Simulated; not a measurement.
Ta₅Si₃, in the lowest of the structures calculated here: I4/mcm (No. 140), tI32; a = b = 6.504 Å, c = 11.814 Å, α = β = γ = 90.00°; Ta 16l (0.335, 0.165, 0.150); Ta 4c (0.000, 0.000, 0.000); Si 8h (0.130, 0.370, 0.000); Si 4a (0.000, 0.000, 0.250). The numbers are results of PBEsol (plane waves to 420 eV, PAW, scalar-relativistic), not measurements. Element references, the lowest calculated here: Si (Fd-3m), Ta (Im-3m).

Q: Estimate the formation energy of this I4/mcm form of Ta5Si3 from the elements that PBEsol returns for this input.

A: -0.67 eV/atom.

Q: Is it stable against the other phases calculated?

A: Yes: the most favourable decomposition, Ta5Si3 → 1.5 TaSi2 + 3.5 Ta (TaSi2 P6₄22, Ta Im-3m), costs 0.34 eV/atom.

Q: Over what range of chemical potentials is Ta5Si3 stable among the phases calculated here? Give the corners of its window as Δμ = μ − μ(element).

A: 
```tsv
in equilibrium with	Δμ(Si) (eV)	Δμ(Ta) (eV)
Ta	-1.8	0.0
TaSi2	-0.5	-0.8
```

At every corner Σ nΔμ equals the formation energy, about -5.4 eV per formula unit; the corners carry the error of several atoms' energies, a few 0.01 eV.

Hull of the energies calculated here, no anion corrections, zero temperature, no zero-point energy; the known silicides Ta2Si and Ta3Si were not calculated, so the decomposition cost and the width of the window are upper bounds. Values are rounded to 0.01 eV/atom. Spin-orbit coupling is missing from these energies, which matters for elements this heavy. The compounds carry no spin polarisation.
